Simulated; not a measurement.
How far is this Sc₂In from the hull?

The calculation used DFT PBE, scalar-relativistic, plane waves, PAW. All cells share a 420 eV cutoff and Γ-centred k meshes spaced at most about 0.3 Å⁻¹ (about 0.25 or finer for metals, 2π included). Spin is collinear.

Formation energies are uncorrected and refer to the elements' standard structures at the same level.

Temperature and zero-point effects are left out. The magnetic state reached may not be the lowest.

The competitors are the elements and 5 reference phases of this chemical system (from databases or known types: Sc2In, Sc3In, ScIn, ScIn2, ScIn3), relaxed at the same level; other known phases may be missing.

The candidate was reached from: random cell.

```
CELL_PARAMETERS angstrom
3.16121 0.00000 0.00000
0.00000 3.16121 0.00000
0.00000 0.00000 7.72146
ATOMIC_POSITIONS crystal
Sc 0.50000 0.50000 0.85695
Sc 0.00000 0.00000 0.55544
In 0.00000 0.00000 0.16344
```

Question: Where does it stand against these competitors?

Answer: Not the lowest form: another structure of the same formula lies lower. Its formation energy is 0.030 eV/atom. The lowest competing phase at this composition is this:

```json
{"phase": "Sc2In", "space group": "P6_3/mmc (No. 194)", "source": "Materials Project", "share of atoms": "1.0000", "ΔE_f (eV/atom)": "-0.383"}
```

The candidate lies 0.41 eV/atom above this phase. The candidate matches no cell in the subsets of the Crystallography Open Database and the Materials Project at hand. A phase this far over the hull is unlikely to be made. It carries parallel moments up to 0.3 μB.
